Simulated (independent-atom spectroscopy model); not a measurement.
X-ray reflectivity of Au / InP

Calculated: specular X-ray reflectivity by Parratt recursion with Névot-Croce roughness and Henke factors; no beam divergence or background; θ is the grazing angle of incidence, not 2θ. Photon energy 17479.3 eV; layers from the top.

```tsv
layer	density (g/cm³)	thickness (nm)	roughness of its top (nm)
Au	19.24	2.69	0.24
InP	4.81	substrate	0.9
```

```
θ (°)  log₁₀ R
  0.1    -0.05
 0.15    -0.25
  0.2    -0.50
 0.25    -0.74
  0.3    -0.97
 0.35    -1.22
  0.4    -1.48
 0.45    -1.74
  0.5    -2.02
 0.55    -2.30
  0.6    -2.58
 0.65    -2.83
  0.7    -3.04
 0.75    -3.20
  0.8    -3.33
 0.85    -3.43
  0.9    -3.54
 0.95    -3.64
    1    -3.74
 1.05    -3.85
  1.1    -3.96
 1.15    -4.07
  1.2    -4.17
 1.25    -4.28
  1.3    -4.38
 1.35    -4.48
  1.4    -4.57
 1.45    -4.67
  1.5    -4.77
 1.55    -4.86
  1.6    -4.95
 1.65    -5.05
  1.7    -5.14
 1.75    -5.23
  1.8    -5.32
 1.85    -5.41
  1.9    -5.51
 1.95    -5.60
    2    -5.69
 2.05    -5.78
```

The reflectivity stays below one half from 0.2° on. Away from its ends the grid shows no minima deeper than 0.02 in log₁₀ R, and log₁₀ R is -5.8 at 2.05°.
